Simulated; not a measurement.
## Al₃Ni₂Pt: stable or not

The cell was found from a structure generator's guess, not taken from experiment.

Level of theory: DFT PBE, scalar-relativistic, plane waves, PAW. Plane waves to 420 eV, a 10×10×12 mesh through Γ for the 6-atom cell and 0.10 eV Gaussian smearing; no spin polarisation.

```
Al Ni Pt
1.0
     2.08354   -6.21863    0.00000
     2.08354    6.21863    0.00000
     0.00000    0.00000    3.02408
Al Ni Pt
3 2 1
Cartesian
  2.0835 4.0425 0.0000
  2.0835 -4.0425 0.0000
  2.0835 0.0000 0.0000
  2.0835 -2.0402 1.5120
  2.0835 2.0402 1.5120
  0.0000 0.0000 1.5120
```

Energies over the elements count from the elements' standard structures at the same level, with no fitted energy shifts.

Question: These tests were run: energy against the elements; random kick, then relaxation without symmetry; phonons on a 2×2×2 q mesh; elastic tensor. What do they show?

Answer:

```
                                         test                         result
                  energy against the elements                  −0.74 eV/atom
random kick, then relaxation without symmetry                        returns
                    phonons on a 2×2×2 q mesh  no imaginary mode on the mesh
                               elastic tensor        least eigenvalue 32 GPa
```

It fails none of these tests. Other phases of the system weren't compared here, so this isn't yet thermodynamic stability.

These runs have no spin–orbit coupling, which can matter for Pt. Trial moments died out on the coarse mesh, so the last step has no spin; another magnetic start might hold. The kick test ran on a coarse mesh. The run for the phonons used a 10×10×12 k mesh and Fermi–Dirac smearing of 0.15 eV. The run for the elastic tensor used a 10×10×12 k mesh and Fermi–Dirac smearing of 0.15 eV.

Wall time of the runs, where recorded: PBE single point (6 atoms), 13 s; PBE cell relaxation (2 runs, 6 atoms), 63 s to 2.2 min each; PBE elastic-constant run (6 atoms), 21 min; PBE phonon run, 73 min. They ran on 4 threads of Intel Xeon at 2.5 GHz (Skylake/Cascade Lake). Launch command: `dft run input.yaml --threads 4 --pin off --max-ram 8192MiB --backend cpu --events-out ev --progress --plain --runs-dir out`. Each time covers all that its run computed. The hosts were shared with other jobs. The program was a development build.
